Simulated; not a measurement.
The relaxed structure here is a generated cell of ZnCu: the first start was made by a random draw of sites in a space group, and the end was not matched to a known phase here, so it may be hypothetical. Known forms of ZnCu include space group No. 221.

The end point of a relaxation of ZnCu. Calculation: PBE (plane waves to 420 eV, PAW, scalar-relativistic).

```xyz
4
Lattice="4.2396 0.0000 0.0000 -2.1198 3.6716 0.0000 0.0000 0.0000 4.6475" Properties=species:S:1:pos:R:3 pbc="T T T"
Cu     0.0000     0.0000     3.4732
Cu     0.0000     0.0000     1.1743
Zn     0.0000     2.4477     2.3237
Zn     2.1198     1.2239     2.3237
```

Determine the symmetry and give the standard cell with its independent sites.

Space group P6/mmm (No. 191); a = b = 4.240 Å, c = 4.647 Å, α = β = 90.00°, γ = 120.00°

```
atom  site  symmetry       x       y       z
----  ----  --------  ------  ------  ------
Cu      2e       6mm  0.0000  0.0000  0.2527
Zn      2d      -6m2  0.3333  0.6667  0.5000
```

Give the shortest distances between elements (the closest pairs, up to four, under 3.6 Å).

Cu–Cu 2.30 Å; Zn–Zn 2.45 Å; Cu–Zn 2.70 Å.

```yaml
volume_per_atom: 18.09 Å³
band_gap: no gap (metallic)
Density of states at the Fermi level: about 0.32 states/eV/atom (0.05 eV Fermi–Dirac broadening, 13×13×10 k-mesh)
```

No spin polarisation in the result.

The run could not lose the symmetry of its start, so the end can be a saddle point.
